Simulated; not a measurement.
## CmCu₃ (BiF3-type structure)

The computed numbers are results of PBEsol, scalar-relativistic (collinear spin) in a plane-wave PAW code at 420 eV, 8×8×8 k-mesh, Gaussian smearing of 0.05 eV; PAW files: the program's generated set soft_2.

```
Cm Cu
1.0
     0.00000    3.18215    3.18215
     3.18215    0.00000    3.18215
     3.18215    3.18215    0.00000
Cm Cu
1 3
Direct
  0.00000 0.00000 0.00000
  0.50000 0.50000 0.50000
  0.25000 0.25000 0.25000
  0.75000 0.75000 0.75000
```

This is a trial structure made by placing the elements on a prototype's sites, so it needn't be the stable form.

Magnetic state: ferromagnetic, site spin moments Cm 6.53 μB.

Problem. Which orbitals carry the states at the Fermi level, and how many states are there?

Solution. Within 0.1 eV of it: Cm 6d 56 %, Cu 3d 16 %, Cm 5f 12 % (shares among the projected shells; no valence p shell of Cm is among them; no valence p shell of Cu is among them). The Fermi level sits on a steep edge: the density of states is 1.6, 2.0 and 2.8 states/eV per cell at −0.1, 0 and +0.1 eV.

Density of states (tetrahedra, averaged over 0.4 eV; states/eV per cell of 4 atoms; energy in eV from the Fermi level; projections on Löwdin-orthogonalised atomic orbitals, summed over sites):

```csv
E,total,Cu 3d up,Cu 3d down,Cm 5f up,Cm 5f down,Cm 6d up
-6.45,0.4,0.0,0.0,0.0,0.0,0.0
-6.05,0.5,0.0,0.0,0.0,0.0,0.0
-5.65,0.6,0.0,0.0,0.0,0.0,0.1
-5.25,1.0,0.1,0.0,0.0,0.0,0.1
-4.85,2.0,0.3,0.3,0.0,0.0,0.2
-4.45,2.9,1.0,0.6,0.1,0.0,0.4
-4.05,7.3,3.1,2.2,0.3,0.0,0.5
-3.65,13.7,6.6,4.8,1.0,0.1,0.4
-3.25,19.0,6.7,10.0,1.2,0.1,0.3
-2.85,13.3,4.8,4.9,2.9,0.0,0.1
-2.45,21.5,6.2,8.7,5.9,0.0,0.2
-2.05,14.4,5.6,2.8,5.5,0.0,0.1
-1.65,2.7,0.8,0.6,0.3,0.0,0.2
-1.25,2.2,0.4,0.4,0.1,0.0,0.3
-0.85,2.4,0.4,0.4,0.1,0.1,0.4
-0.45,1.9,0.2,0.2,0.0,0.1,0.4
-0.05,2.0,0.2,0.1,0.0,0.2,0.7
0.35,3.4,0.2,0.2,0.0,0.6,0.8
0.75,2.7,0.1,0.1,0.0,1.4,0.4
1.15,8.3,0.0,0.3,0.0,7.1,0.2
1.55,7.7,0.1,0.2,0.0,6.4,0.3
1.95,1.6,0.1,0.0,0.0,0.4,0.5
2.35,1.2,0.0,0.0,0.0,0.3,0.3
2.75,1.5,0.0,0.1,0.0,0.2,0.4
3.15,1.5,0.1,0.0,0.0,0.0,0.8
3.55,2.4,0.1,0.0,0.0,0.0,1.4
3.95,2.2,0.1,0.1,0.0,0.0,0.7
```

Without a U the 5f levels of Cm lie too near the Fermi level, so their share of the states there, and what hangs on it, is overstated. Spin–orbit coupling, which matters for such heavy elements, is left out. The run wasn't fully tested for a lower electronic state. Site moments are of spin, integrated over atomic spheres. Only parallel moments were tried, so the real magnetic order may be another.

Run time: a run of the calculation behind this (4 atoms in its input, 2 SCF iterations) needed 17 s on 4 threads (processor not recorded). The program was a development build.
